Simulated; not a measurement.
The relaxed structure here is a generated cell of Cu: the first start was made by placing the elements on the sites of a structure type, and the end was not matched to a known phase here, so it may be hypothetical. Known forms of Cu include space group No. 225.

One stationary structure of Cu. Space group P6₃/mmc (No. 194), AFLOW prototype A_hP4_194_ac (A3', as in La). Calculation: PBEsol (plane waves to 420 eV, PAW, scalar-relativistic).

```xyz
4
Lattice="2.5150 0.0000 0.0000 -1.2575 2.1781 0.0000 0.0000 0.0000 8.2626" Properties=species:S:1:pos:R:3 pbc="T T T"
Cu     0.0000     0.0000     0.0000
Cu     0.0000     0.0000     4.1313
Cu     0.0000     1.4520     2.0657
Cu     1.2575     0.7260     6.1970
```

```json
{
  "volume_per_atom": "11.32 Å³",
  "band_gap": "zero (metallic)",
  "Density of states at the Fermi level": "about 0.32 states/eV/atom (0.05 eV Fermi–Dirac broadening, 21×21×6 k-mesh)",
  "shortest_distances": "Cu–Cu 2.52 Å",
  "k-mesh": "21×21×6"
}
```

Band energies at high-symmetry points (eV from the Fermi level; labels of this space group; no spin-orbit coupling), from −5 eV up to 3.6 eV:

```csv
point,energies
Γ,-3.46 -3.45 -3.19 -3.19 -3.18 -3.17 -3.17 -2.99 -2.99 -2.96 -2.96 -2.42 -2.42 -2.16 -2.16 -1.99 -1.99 -1.69 -1.69 -1.29
M,-4.87 -4.69 -4.34 -4.24 -4.04 -3.48 -3.28 -3.17 -2.89 -2.47 -2.45 -1.66 -1.64 -1.63 -1.59 -1.55 -1.54 -1.53 -0.77 0.26 0.97 1.54
K,-4.26 -4.22 -4.22 -4.20 -4.20 -4.12 -4.01 -4.01 -3.46 -3.42 -3.42 -3.32 -2.60 -2.60 -2.15 -2.15 -1.87 -1.80 -1.80 -1.73 3.26 3.26 3.52
A,-3.30 -3.30 -3.13 -3.13 -3.13 -3.13 -3.05 -3.05 -3.05 -3.05 -2.82 -2.82 -2.30 -2.30 -2.30 -2.30 -1.81 -1.81 -1.81 -1.81
L,-4.97 -4.97 -4.49 -4.49 -3.51 -3.51 -2.97 -2.97 -2.61 -2.61 -2.35 -2.35 -1.89 -1.89 -1.63 -1.63 -1.55 -1.55 -0.01 -0.01 1.33 1.33
H,-4.28 -4.28 -4.19 -4.19 -4.13 -4.13 -4.01 -4.01 -3.41 -3.41 -3.39 -3.39 -2.60 -2.60 -2.27 -2.27 -1.80 -1.80 -1.70 -1.70 3.43 3.43
```

No spin polarisation in the result.

The run could not lose the symmetry of its start, so the end can be a saddle point.

All atoms sit on sites fixed by symmetry, so only the cell could relax.
